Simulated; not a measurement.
# ThCoSi (BaPtSb-type structure)

The computed numbers are results of PBEsol, scalar-relativistic (collinear spin) in a plane-wave PAW code at 420 eV, 10×10×8 k-mesh, Gaussian smearing of 0.05 eV; PAW files: the program's generated set soft_2.

```
CELL_PARAMETERS angstrom
3.99105 0.00000 0.00000
-1.99552 3.45635 0.00000
0.00000 0.00000 4.05882
ATOMIC_POSITIONS crystal
Th 0.00000 0.00000 0.00000
Co 0.66667 0.33333 0.50000
Si 0.33333 0.66667 0.50000
```

The structure was built from a prototype; whether the compound forms in it isn't claimed.

Magnetic state: non-magnetic, site spin moments none.

The run above is the reference. The same cell was run again with other input settings; several of them aren't fit for production, so the rows show the settings' effect and aren't properties of the material.

| keys changed | outcome | ΔE (meV/atom) | P (GPa) | gap on the mesh (eV) | cell moment (μB) | largest force component (eV/Å) | SCF iterations | rough core-seconds | new warnings |
| --- | --- | --- | --- | --- | --- | --- | --- | --- | --- |
| none (reference) | converged | 0.0 | 0.0 | metal | 0.00 | 0.000 | – | – | – |
| scf.occupations.method: "gaussian" → "methfessel_paxton"; scf.occupations.width: 0.05 → 0.1 | converged | -0.1 | 0.0 | metal | 0.00 | 0.000 | 20 | 40 | – |

ΔE is the energy with the smearing extrapolated to zero. It is left out where the change alters the Hamiltonian or the spin treatment. The varied runs start from atomic densities (corrected by the program's trained start where that serves), with the default search for lower states unless a row changes it.

(1) What happens with these changes: hamiltonian.xc: "pbesol" → "lda"; kpoints.mp_grid.grid: [10, 10, 8] → [15, 15, 12]?

Answer:

(1) outcome converged, P (GPa) -3.0, gap on the mesh (eV) metal, cell moment (μB) 0.00, largest force component (eV/Å) 0.000, SCF iterations 14, rough core-seconds 90.

1 further run (cut off, refused for memory, with changed atoms or starts, or in doubt) is left out.

Of the reference: For elements this heavy, spin–orbit coupling would shift levels and gaps; it isn't included here. The starting moments died out; a magnetic state reached from other starts isn't excluded.

Hardware for the timed runs behind this: 4 threads of Arm Neoverse V1. The hosts were shared with other jobs. The program was a development build.
